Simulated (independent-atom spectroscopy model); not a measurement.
K₄Sn₃Se₈: X-ray fluorescence

Material: K₄Sn₃Se₈, density 3.943 g/cm³ (from a DFT-relaxed cell). Calculated with the Sherman equation for a thick sample under monochromatic light: primary fluorescence only, ideal detector. Only a fixed set of main lines is modelled (Kα, Kβ; from Sc Lℓ, Lη, Lα, Lβ1-4,6,15, Lγ1-3; from Gd Mα and Mβ, which are rough), and Siegbahn partners within 80 eV are merged at their weighted mean. Lines under 1 keV or 0.3 % are left out.

Conditions: 17.479 keV photons, incidence 30°, take-off 60° from the surface.

| energy (keV) | assignment | relative intensity | depth (μm) |
| --- | --- | --- | --- |
| 11.208 | Se Kα1,2 | 100.0 | 15 |
| 12.494 | Se Kβ1,3 | 16.7 | 17 |
| 12.652 | Se Kβ2 | 0.93 | 17 |

The depth is the 1/e sampling depth of each line in this geometry.

No peak is listed for K, Sn: its lines are not excited, lie outside the range or fall under the cut.
